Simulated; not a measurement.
SiRu:
```
SiRu
1.0
    2.89318     0.00000     0.00000
    0.00000     2.89318     0.00000
    0.00000     0.00000     2.89318
Si Ru
1 1
Direct
  0.50000   0.50000   0.50000
  0.00000   0.00000   0.00000
```

Relaxed with LDA. Special points in fractions of this cell's reciprocal vectors: Γ (0.000, 0.000, 0.000); X (0.000, 0.500, 0.000); M (0.500, 0.500, 0.000); R (0.500, 0.500, 0.500).

Problem. List the band energies nearest the Fermi level at these points for plane-wave PAW LDA.

Solution. In eV from the Fermi level; about four levels below and three above (degenerate sets whole), none deeper than 8.9 eV; points with the same levels are listed once.

```tsv
k	below	above
Γ	-5.42 -5.42 -0.99 -0.99 -0.99	2.58 2.58 2.58
X	-4.41 -3.52 -3.52 -0.64	1.14 5.34 8.99 8.99
M	-4.38 -4.38 -2.65 -2.65	0.63 3.40 4.47
R	-7.38 -7.38 -7.38 -3.27	0.74 0.74 2.75 2.75 2.75
```

Space group Pm-3m (CsCl type). The first step of the workflow began from a Materials Project structure, measured or hypothetical; the Crystallography Open Database copy checked does not list it. Its standing as an ambient phase is unchecked. The LDA relaxation kept the symmetry of its start; whether a distortion lowers the energy is not shown. The run is not spin-polarised. Scalar-relativistic: spin–orbit coupling is off unless named, which matters more the heavier the elements.

Potentials: the earlier of the program's two PAW sets. The files were generated under PBE; for other functionals the program regenerates the frozen cores, and for LDA and PBEsol the local potential too.
